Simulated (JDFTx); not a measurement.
An input for JDFTx (a modified build) (Pb(0001), linear PCM (GLSSA13), water, 1 M NaCl; bohr, hartree) and the course of its log:

```
lattice \
  6.5603542036 3.2801771018 0.0000000000 \
  0.0000000000 5.6814333990 0.0000000000 \
  0.0000000000 0.0000000000 47.2431531156
coords-type Lattice
ion Pb 0.6666666668 0.6666666668 -0.1799217000 0
ion Pb 0.0000000002 0.0000000002 -0.0599739000 0
ion Pb 0.6666666668 0.6666666668 0.0599739000 0
ion Pb 0.0000000002 0.0000000002 0.1799217000 0
ion-species pseudo/pb_pbe_v1.upf
elec-cutoff 20 100
elec-ex-corr gga-PBE
coulomb-interaction Slab 001
coulomb-truncation-embed 0 0 0
kpoint-folding 3 3 1
elec-smearing Fermi 0.01
elec-n-bands 39
electronic-scf nIterations 100 energyDiffThreshold 1e-08
fluid LinearPCM
pcm-variant GLSSA13
fluid-solvent H2O
fluid-cation Na+ 1
fluid-anion Cl- 1
fluid-minimize nIterations 400 knormThreshold 1e-11
wavefunction read vac.wfns
elec-initial-eigenvals vac.eigenvals
dump-name f0.$VAR
dump End State Ecomponents EigStats BandEigs Forces ElecDensity IonicPositions Fillings Kpoints Dtot FluidDebug BoundCharge FluidDensity
```

```
[one cycle in 5 is shown, and the last three; fluid-solver lines are left out]
	FillingsUpdate:  mu: -0.132630567  nElectrons: 56.000000
SCF: Cycle:  0   F: -243.891231974536225   dF: -1.484e-05   |Residual|: 7.955e-04   |deigs|: 3.495e-05
	FillingsUpdate:  mu: -0.132310136  nElectrons: 56.000000
SCF: Cycle:  5   F: -243.891235858710360   dF: -7.110e-07   |Residual|: 1.939e-05   |deigs|: 2.341e-05
	FillingsUpdate:  mu: -0.132316690  nElectrons: 56.000000
SCF: Cycle: 10   F: -243.891235876803250   dF: -1.326e-08   |Residual|: 1.524e-05   |deigs|: 3.541e-05
	FillingsUpdate:  mu: -0.132299831  nElectrons: 56.000000
SCF: Cycle: 15   F: -243.891235880432731   dF: -3.804e-08   |Residual|: 2.137e-05   |deigs|: 7.690e-05
	FillingsUpdate:  mu: -0.132297140  nElectrons: 56.000000
SCF: Cycle: 20   F: -243.891235861825720   dF: -1.624e-08   |Residual|: 2.893e-05   |deigs|: 3.114e-05
	FillingsUpdate:  mu: -0.132295740  nElectrons: 56.000000
SCF: Cycle: 25   F: -243.891235808369288   dF: +3.219e-08   |Residual|: 3.924e-05   |deigs|: 4.500e-05
	FillingsUpdate:  mu: -0.132292066  nElectrons: 56.000000
SCF: Cycle: 30   F: -243.891235903260309   dF: +9.642e-10   |Residual|: 2.286e-05   |deigs|: 7.599e-06
	FillingsUpdate:  mu: -0.132314239  nElectrons: 56.000000
SCF: Cycle: 35   F: -243.891235900762268   dF: -2.167e-08   |Residual|: 1.925e-05   |deigs|: 1.769e-05
	FillingsUpdate:  mu: -0.132327275  nElectrons: 56.000000
SCF: Cycle: 40   F: -243.891235906917331   dF: -3.871e-08   |Residual|: 1.929e-05   |deigs|: 4.434e-05
	FillingsUpdate:  mu: -0.132331305  nElectrons: 56.000000
SCF: Cycle: 45   F: -243.891235814634882   dF: +6.094e-08   |Residual|: 4.136e-05   |deigs|: 3.659e-05
	FillingsUpdate:  mu: -0.132271240  nElectrons: 56.000000
SCF: Cycle: 50   F: -243.891235526755622   dF: +9.564e-08   |Residual|: 7.183e-05   |deigs|: 1.600e-05
	FillingsUpdate:  mu: -0.132282963  nElectrons: 56.000000
SCF: Cycle: 55   F: -243.891235703221810   dF: -1.732e-07   |Residual|: 5.420e-05   |deigs|: 1.888e-05
	FillingsUpdate:  mu: -0.132277431  nElectrons: 56.000000
SCF: Cycle: 60   F: -243.891235838320966   dF: +3.928e-08   |Residual|: 3.172e-05   |deigs|: 4.159e-05
	FillingsUpdate:  mu: -0.132297485  nElectrons: 56.000000
SCF: Cycle: 65   F: -243.891235852041007   dF: -2.532e-08   |Residual|: 3.085e-05   |deigs|: 7.506e-06
	FillingsUpdate:  mu: -0.132301747  nElectrons: 56.000000
SCF: Cycle: 70   F: -243.891235887846619   dF: -1.335e-07   |Residual|: 2.253e-05   |deigs|: 1.413e-05
	FillingsUpdate:  mu: -0.132309589  nElectrons: 56.000000
SCF: Cycle: 75   F: -243.891235867557072   dF: +1.544e-09   |Residual|: 3.103e-05   |deigs|: 1.558e-06
	FillingsUpdate:  mu: -0.132323998  nElectrons: 56.000000
SCF: Cycle: 80   F: -243.891235867190204   dF: +4.932e-08   |Residual|: 2.951e-05   |deigs|: 2.182e-05
	FillingsUpdate:  mu: -0.132319212  nElectrons: 56.000000
SCF: Cycle: 85   F: -243.891235917179415   dF: -3.517e-08   |Residual|: 1.675e-05   |deigs|: 1.826e-05
	FillingsUpdate:  mu: -0.132312155  nElectrons: 56.000000
SCF: Cycle: 90   F: -243.891235917810690   dF: -4.546e-08   |Residual|: 1.377e-05   |deigs|: 1.409e-05
	FillingsUpdate:  mu: -0.132304519  nElectrons: 56.000000
SCF: Cycle: 95   F: -243.891235895986966   dF: -7.490e-08   |Residual|: 2.214e-05   |deigs|: 3.182e-05
	FillingsUpdate:  mu: -0.132312633  nElectrons: 56.000000
SCF: Cycle: 97   F: -243.891235919441101   dF: +4.516e-10   |Residual|: 1.693e-05   |deigs|: 1.016e-05
	FillingsUpdate:  mu: -0.132314974  nElectrons: 56.000000
SCF: Cycle: 98   F: -243.891235920537667   dF: -1.097e-09   |Residual|: 1.331e-05   |deigs|: 7.660e-06
	FillingsUpdate:  mu: -0.132281793  nElectrons: 56.000000
SCF: Cycle: 99   F: -243.891235473766386   dF: +4.468e-07   |Residual|: 7.886e-05   |deigs|: 4.014e-05
SCF: None of the convergence criteria satisfied after 100 iterations.
IonicMinimize: Iter:   0  F: -243.891235473766386  |grad|_K:  0.000e+00
IonicMinimize: Converged (|grad|_K<1.000000e-04).
```

This run gave no converged result. The loop ran out of cycles short of its threshold. It has stalled and not diverged: the last ten energies span 4e-07 Ha, so the total is near its end, but levels, forces and charges aren't shown converged.
